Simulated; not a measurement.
With PBEsol (plane waves, PAW), Be in the diamond structure (Fd-3m) relaxes to a = 4.875 Å. Be has 4 nearest neighbours from 2.11 Å (tetrahedral).

Electronic character: metallic (no gap).

An equation-of-state fit gives a bulk modulus of 45.4 GPa. The relaxed-ion elastic constants in GPa are C11 = 0.6, C12 = 67.6, C44 = -74.7. The highest mode at Γ lies at 15.64 THz.

The start of the workflow was typed in or built on a structure type; neither database checked (COD, Materials Project) lists it. It is not the phase usual at ambient conditions (space group No. 194). Symmetry was held in the PBEsol relaxation. At this level the phase is mechanically unstable. As this level gives no gap, shear constants depend on the k-mesh and smearing (Fermi–Dirac, 0.1 eV here). As this level gives no gap, phonon frequencies hold no LO–TO term and depend on the k-mesh and smearing (Fermi–Dirac, 0.1 eV here).

Potentials: the earlier of the program's two PAW sets. The files were generated under PBE; for other functionals the program regenerates the frozen cores, and for LDA and PBEsol the local potential too.
